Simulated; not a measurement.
LaAs:
```
CELL_PARAMETERS angstrom
      0.00000     3.09721     3.09721
      3.09721     0.00000     3.09721
      3.09721     3.09721     0.00000
ATOMIC_POSITIONS crystal
  As 0.00000 0.00000 0.00000
  La 0.50000 0.50000 0.50000
```

Relaxed with PBE. Special points in fractions of this cell's reciprocal vectors: Γ (0.000, 0.000, 0.000); X (0.500, 0.000, 0.500); U (0.625, 0.250, 0.625); K (0.375, 0.375, 0.750); L (0.500, 0.500, 0.500); W (0.500, 0.250, 0.750).

Problem. List the band energies nearest the Fermi level at these points for PBE (plane waves, PAW).

Solution. In eV from the Fermi level; about four levels below and three above (degenerate sets whole), none deeper than 8.9 eV; points with the same levels are listed once.

```
k                    below                above
-  -----------------------  -------------------
Γ                        –       0.11 0.11 0.11
X  -1.13 -0.19 -0.19 -0.07  2.52 2.56 2.61 2.61
U        -1.68 -1.18 -0.95       1.29 2.47 2.47
L  -8.57 -3.10 -1.65 -1.65       2.20 2.43 2.43
W        -1.69 -1.13 -1.13  2.02 2.02 2.58 2.58
```

Space group Fm-3m (rock salt). The workflow started from an entry of the Crystallography Open Database (COD). Its standing as an ambient phase is unchecked. The PBE relaxation kept the symmetry of its start; its stability against distortions is not shown here. A small band overlap can be real or an error of a semilocal functional. Scalar-relativistic: spin–orbit coupling is off unless named, which matters more the heavier the elements.

Potentials: the later of the program's two PAW sets.
